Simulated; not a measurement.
MoN (rock salt, Fm-3m) at seven volumes, PBE in a plane-wave PAW code, scaled uniformly. One row is withheld.

```json
[
 {"V (Å³/atom)": "9.266", "P (GPa)": "38.24"},
 {"V (Å³/atom)": "9.572", "P (GPa)": "23.34"},
 {"V (Å³/atom)": "9.877", "P (GPa)": "10.72"},
 {"V (Å³/atom)": "10.183", "P (GPa)": "0.02"},
 {"V (Å³/atom)": "10.488", "P (GPa)": "?"},
 {"V (Å³/atom)": "10.794", "P (GPa)": "-16.72"},
 {"V (Å³/atom)": "11.099", "P (GPa)": "-23.22"}
]
```

### Question
Fit the shown pressures and predict the withheld one.

### Answer
P = (3/2)B₀(x^(7/2) − x^(5/2))[1 + (3/4)(B′ − 4)(x − 1)] with x = (V₀/V)^(2/3). Least squares on the six rows gives V₀ = 10.184 Å³/atom, B₀ = 327 GPa, B′ = 4.50. At V = 10.488, x = 0.9806 and P = -9.00 GPa. The run itself gave -9.05 GPa.

The start of the workflow was typed in or built on a structure type; the Crystallography Open Database copy checked does not list it. COD files the formula under space group No. 186, so this cell is another polymorph or a model. Its standing as an ambient phase is unchecked. The cell was relaxed with PBE under the symmetry of its start; its stability against distortions is not shown here. The workflow began spin-polarised and lost its moments.

Potentials: the later of the program's two PAW sets.
